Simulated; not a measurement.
La2SeO2 (space group P-3m1)

```
La2SeO2
1.0
    4.09304     0.00000     0.00000
   -2.04652     3.54468     0.00000
    0.00000     0.00000     7.17145
La Se O
2 1 2
Direct
  0.66667   0.33333   0.71153
  0.33333   0.66667   0.28847
  0.00000   0.00000   0.00000
  0.66667   0.33333   0.37636
  0.33333   0.66667   0.62364
```

E(V) scan at fixed shape, V₀ the volume above. The atoms relax within the cell's symmetry.

These are r2SCAN (plane waves to 500 eV, PAW, scalar-relativistic) values and carry that method's errors. k mesh 9×9×5 (Γ-centred), Fermi-Dirac smearing 0.05 eV. Compression counts positive. La2SeO2 is run without spin polarisation. La2SeO2 was relaxed with its symmetry unable to fall.

At one point of the scan the stress tensor (GPa) is:

```
    2.6      0.0      0.0
    0.0      2.6      0.0
    0.0      0.0      2.7
```

Task: Which point is it?
A) V/V₀ = 0.925
B) V/V₀ = 0.900
C) V/V₀ = 0.950
D) V/V₀ = 0.975

Result: D, V/V₀ = 0.975

(Under strain, the slope of the energy per volume gives the stress and its curvature an elastic modulus.)
